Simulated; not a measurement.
A scan (energy against volume; even scaling of the relaxed cell, symmetry kept) gave these values. Method: PBEsol (plane waves to 420 eV, PAW, scalar-relativistic).

The bulk modulus B₀ (third-order Birch-Murnaghan fit) is 39.4 GPa and the pressure derivative B₀′ (fit) comes out as 2.7. The equilibrium volume of the fit is 28.90 Å³/atom.

**Question.** Of these crystals, all scanned alike, which one is it?
(A) hypothetical Zr (diamond)
(B) Ca₃GeO (anti-perovskite)
(C) ZrCu₅ (space group F-43m)
(D) RhSb₃ (space group Im-3)

**Answer.** A, hypothetical Zr (diamond). The others have, for the bulk modulus: ZrCu5 159 GPa, RhSb3 100 GPa, Ca3GeO 63.2 GPa

All were relaxed with their symmetry unable to fall. At this level the bands of Ca3GeO touch or barely overlap. At this level the bands of RhSb3 touch or barely overlap; measurements give the solid a gap. RhSb3 is run without spin polarisation. Spin-orbit coupling is left out. Zr is run without spin polarisation. Zr was placed on the diamond prototype; in this space group it isn't among the measured cells at hand, so it is a hypothetical phase, unless it forms under other conditions; the measured cells at ambient pressure have space group No. 194 (hcp, stable at room temperature) or 229 (bcc, stable at high temperature). ZrCu5 is run without spin polarisation. Left out of the fit for Zr: the 5 most compressed of 13 points, with atoms too close for the PAW data.

(Under strain, the slope of the energy per volume gives the stress and its curvature an elastic modulus.)
